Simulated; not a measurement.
InSb (space group Cmcm)

```yaml
crystal:
  lattice:
    - [2.97659, -3.08674, 0.00000]
    - [2.97659, 3.08674, 0.00000]
    - [0.00000, 0.00000, 17.20242]
  atoms:
    - { symbol: In, position: [0.05902, 0.94098, 0.25000] }
    - { symbol: In, position: [0.94098, 0.05902, 0.75000] }
    - { symbol: In, position: [0.39618, 0.60382, 0.41341] }
    - { symbol: In, position: [0.60382, 0.39618, 0.58659] }
    - { symbol: In, position: [0.60382, 0.39618, 0.91341] }
    - { symbol: In, position: [0.39618, 0.60382, 0.08659] }
    - { symbol: Sb, position: [0.55500, 0.44500, 0.25000] }
    - { symbol: Sb, position: [0.44500, 0.55500, 0.75000] }
    - { symbol: Sb, position: [0.89608, 0.10392, 0.42329] }
    - { symbol: Sb, position: [0.10392, 0.89608, 0.57671] }
    - { symbol: Sb, position: [0.10392, 0.89608, 0.92329] }
    - { symbol: Sb, position: [0.89608, 0.10392, 0.07671] }
```

The slice is a (001) plane (indices of the conventional cell) through the point (0.445, 0.555, 0.750) (fractional), spanned by u = [110] and v = [1 -1 0] in vectors of this cell: u (5.95 Å) and v (6.17 Å, at 90° to u). It covers one period; positions are fractions (u, v).

All values below come from LDA (plane waves to 420 eV, PAW, scalar-relativistic). k mesh 9×9×3. Near the nuclei the fields are pseudised (PAW); where an atom keeps semicore shells as valence, they peak there. InSb was relaxed with its symmetry unable to fall. Spin-orbit coupling is left out, though Sb is heavy. This structure of InSb comes from the Materials Project and wasn't matched to a measured cell, so whether it has been observed is unchecked; the measured ambient cells at hand have space group No. 216.

The ELF has a maximum in the middle third of the shortest In–Sb line in this plane. Where, and how high?

0.56, 1.6 Å from In.

What is the valence density on the shortest In–Sb line in this plane (2.98 Å), at its minimum between the atoms?

0.26 e/Å³.

Sketch the electrostatic potential energy of an electron, from the cell's mean on this plane as a map.


```
|xxxxxx =+- xxxxxxxxxx -+= xxxxx|
|xxxxx .++= xxxxxxxxxx =++. xxxx|
|xxxxx -**+: xxxxxxxx :+**- xxxx|
|xxxx :+##*=  xxxxxx  =*##+: xxx|
|xx  :+#%%%*=  xxxx  =*%%%#+:  x|
|  .-+#%@@%%*=:.  .:=*%%@@%#+-. |
|==+*#%@@@@%%*+====+*%%@@@@%#*+=|
|***#%@@@@@@%#**++**#%@@@@@@%#**|
|++**#%@@@@%%*+====+*%%@@@@%#**+|
|.:-=*#%@@%#*=:    :=*#%@@%#*=-:|
|x   -*#%%#*-   xx   -*#%%#*-   |
|xxxx -*##*-  xxxxxx  -*##*- xxx|
|xxxxx =**+  xxxxxxxx  +**= xxxx|
|xxxxx :++- xxxxxxxxxx -++: xxxx|
|xxxxxx.=+: xxxxxxxxxx :+=.xxxxx|
|xxxxxx ==. xxxxxxxxxx .== xxxxx|
|xxxxxx.=+: xxxxxxxxxx :+=.xxxxx|
|xxxxx :++- xxxxxxxxxx -++: xxxx|
|xxxxx =**+  xxxxxxxx  +**= xxxx|
|xxxx :+##*=  xxxxxx  =*##+: xxx|
|xx  :+#%%%*-   xx   -*%%%#+:  x|
|  :-+#%@@@%*=:    :=*%@@@%#+-: |
|==+*#%@@@@@%#++==++#%@@@@@%#*+=|
|++*#%%@@@@@%##****##%@@@@@%%#*+|
|==+*#%@@@@@%#*++++*#%@@@@@%#*+=|
|  .-+#%@@@%#+-:..:-+#%@@@%#+-. |
|xx  .+#%%%*=:  xx  :=*%%%#+.  x|
|xxxx .+###=. xxxxxx .=###+. xxx|
|xxxxx -**+: xxxxxxxx :+**- xxxx|
|xxxxx .=+= xxxxxxxxxx =+=. xxxx|
|xxxxxx =+- xxxxxxxxxx -+= xxxxx|
|xxxxxx -=: xxxxxxxxxx :=- xxxxx|
```
Scale: ten equal steps from -1.00 (start of ' ') to 7.67 (end of '@'), in the order ' .:-=+*#%@'. Values: electrostatic potential energy of an electron, from the cell's mean, in eV. The map has 31 points along u (one character each, u = 0 at the left) and 32 along v (v = 0 in the bottom row). Points within 1 Å of a nucleus are blanked (x), as the pseudised field means little there. Values under -1 eV are set to -1. The zero, the cell's mean, hangs on the PAW cores.
